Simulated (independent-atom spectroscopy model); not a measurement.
Calculated for a thin film: kinematic factor at the mean atomic weight, Rutherford cross section in the laboratory frame with L'Ecuyer screening, area = atoms × cross section. Energy loss, isotope splitting and nuclear resonances are left out, resolution is ideal, and atoms about as light as the ion give no peak. Conditions: 1.5 MeV ⁴He ions, scattering angle 165°.

Q: Which composition gives this spectrum?

```
energy (keV)  relative intensity
         833                 6.6
         916                40.2
        1171                33.7
        1314               100.0
```

In this model the signal per atom, relative to the largest, is 0.0656 for the peak at 833, 0.101 for the peak at 916, 0.337 for the peak at 1171, 1.00 for the peak at 1314.

A. Al₂CuSn₂S₄
B. Al₂Cu₂SnS₅
C. Al₂Cu₃SnS₄
D. AlCuSnS₄

A: D. Assignments: 833 Al, 916 S, 1171 Cu, 1314 Sn. Intensity over signal per atom gives Al 6.6/0.0656 ≈ 100, S 40.2/0.101 ≈ 400, Cu 33.7/0.337 ≈ 100, Sn 100.0/1.00 ≈ 100, in the ratio 1 : 4 : 1 : 1.
